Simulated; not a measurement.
InP (zinc blende), relaxed with PBE (plane waves, PAW): a = b = c = 5.9596 Å, α = β = γ = 90.00°.

```
Quantity                         Result
-------------------------------  ------
gap (eV)                           0.44
ΔH_f (eV/atom)                    -0.24
B₀ by P(V) fit (GPa)               59.2
electron conductivity mass (mₑ)   0.036
```

Problem. The same phase is relaxed and computed with LDA in the same code. What are the cell and these values now?

Solution. a = b = c = 5.8264 Å, α = β = γ = 90.00°.

* **gap (eV)**: 0.58
* **ΔH_f (eV/atom)**: -0.21
* **B₀ by P(V) fit (GPa)**: 71.2
* **electron conductivity mass (mₑ)**: 0.046

All cells were relaxed under the symmetry of their starts (and spin orders); stability against distortions was not tested throughout. Spin–orbit coupling is left out wherever it is not named.

Potentials: the earlier of the program's two PAW sets. The files were generated under PBE; for other functionals the program regenerates the frozen cores, and for LDA and PBEsol the local potential too.

The program is a plane-wave DFT code.

Formation energies count from the lowest solids of the elements computed at the same level, not from gases.
